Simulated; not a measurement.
Given:

InHO2:
```
CELL_PARAMETERS angstrom
      4.52066     0.00000     0.00000
      0.00000     5.28231     0.00000
      0.00000     0.00000     3.28791
ATOMIC_POSITIONS crystal
  In 0.50000 0.50000 0.50000
  In 0.00000 0.00000 0.00000
  H  0.50000 0.00000 0.50000
  H  0.00000 0.50000 0.00000
  O  0.27896 0.86895 0.50000
  O  0.72104 0.13105 0.50000
  O  0.77896 0.63105 0.00000
  O  0.22104 0.36895 0.00000
```

This is the PBEsol-relaxed structure. Cartesian axes are those of the cell as given.

**Question.** All from DFT-PBEsol with PAW potentials, unless another level is named. Predict the Born charges (a third of the trace).

**Answer.** In +3.35, H +1.01, O -2.18 e.

**Question.** What about the electronic dielectric constant ε∞ (DFPT)?

**Answer.** 4.44 (xx), 4.38 (yy), 4.30 (zz).

Space group Pnnm. The workflow started from a Materials Project entry (that database holds measured and hypothetical structures alike); the Crystallography Open Database copy checked does not list it. COD files the formula under space group No. 31, so this cell is another polymorph or a model. Its standing as an ambient phase is unchecked. The PBEsol relaxation kept the symmetry of its start; its stability against distortions is not shown here. Scalar-relativistic: spin–orbit coupling is off unless named, which matters more the heavier the elements.

Potentials: the later of the program's two PAW sets.
